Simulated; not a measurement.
## Mo in Pm-3m

```cif
data_Mo
_chemical_formula_sum 'Mo1'
_space_group_name_H-M_alt 'Pm-3m'
_space_group_IT_number 221
_space_group_name_Hall '-P 4 2 3'
_cell_length_a 2.60412
_cell_length_b 2.60412
_cell_length_c 2.60412
_cell_angle_alpha 90.000
_cell_angle_beta 90.000
_cell_angle_gamma 90.000
loop_
_atom_site_label
_atom_site_type_symbol
_atom_site_symmetry_multiplicity
_atom_site_Wyckoff_symbol
_atom_site_fract_x
_atom_site_fract_y
_atom_site_fract_z
_atom_site_occupancy
Mo1 Mo 1 a 0.00000 0.00000 0.00000 1
```

### Question
How many optical modes are there at Γ, of which symmetry, and which show in IR and Raman spectra?

### Answer
Point group m-3m, 1 atom in the primitive cell, 3 modes. Γ = T1u. Acoustic: T1u. IR active: none. Raman active: none. Silent: none. (Labels as in phonopy's character tables, standard setting.)

Cell and atoms are relaxed ones (PBE, not spin-polarised, no dispersion term). These elements were put into this structure type; it need not be a real phase. Analysis: spglib and pymatgen, 0.01 Å.
